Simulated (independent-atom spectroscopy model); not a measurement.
**Photoelectron survey of LaSiRu**

Material: LaSiRu, density 7.094 g/cm³ (from a cell in the Crystallography Open Database). Simulated survey. Each area is atoms × Dirac-Hartree-Slater cross section × dipole angular factor (unpolarised light) × TPP-2M mean free path, with flat transmission and tabulated elemental binding energies, so there are no chemical shifts. The TPP-2M gap parameter is set to 0, which shortens the paths if the solid is an insulator. At this photon energy non-dipole terms are ignored and TPP-2M is extrapolated. Listed are full shells bound by more than 14 eV, with kinetic energy above 150 eV and area above 1 % of the strongest (a doublet is listed only if both partners pass the cuts on binding and kinetic energy, and then whole if its stronger partner passes 1 %); Auger lines and the 2s levels of N, O and F are left out, and shallow levels are bands in real solids.

Conditions: photon energy 9251.7 eV, 90° between source and analyser.

Peaks as binding energy (eV) (assignment, relative intensity): 16.8 (La 5p3/2, 1.1), 19.3 (La 5p1/2, 0.63), 34.3 (La 5s, 1.1), 43.2 (Ru 4p3/2, 1.5), 46.3 (Ru 4p1/2, 0.88), 75.0 (Ru 4s, 2.1), 102.5 (La 4d5/2, 1.8), 105.3 (La 4d3/2, 1.3), 149.7 (Si 2s, 1.3), 196.0 (La 4p3/2, 6.9), 205.8 (La 4p1/2, 4.0), 274.7 (La 4s, 5.7), 280.0 (Ru 3d5/2, 1.4), 284.2 (Ru 3d3/2, 0.98), 461.5 (Ru 3p3/2, 9.7), 483.3 (Ru 3p1/2, 5.5), 586.1 (Ru 3s, 11.1), 836.0 (La 3d5/2, 8.7), 853.0 (La 3d3/2, 6.5), 1128.0 (La 3p3/2, 30.0), 1209.0 (La 3p1/2, 17.2), 1362.0 (La 3s, 21.7), 1839.0 (Si 1s, 16.6), 2838.0 (Ru 2p3/2, 48.9), 2967.0 (Ru 2p1/2, 27.5), 3224.0 (Ru 2s, 44.5), 5483.0 (La 2p3/2, 100.0), 5891.0 (La 2p1/2, 53.4), 6266.0 (La 2s, 44.0).

Q: How do the shares of the listed intensity compare with the atomic fractions?

A: La: 63.8 % of the intensity, 33.3 % of the atoms; Ru: 32.4 % of the intensity, 33.3 % of the atoms; Si: 3.8 % of the intensity, 33.3 % of the atoms. Subshell cross sections and mean free paths differ from peak to peak.
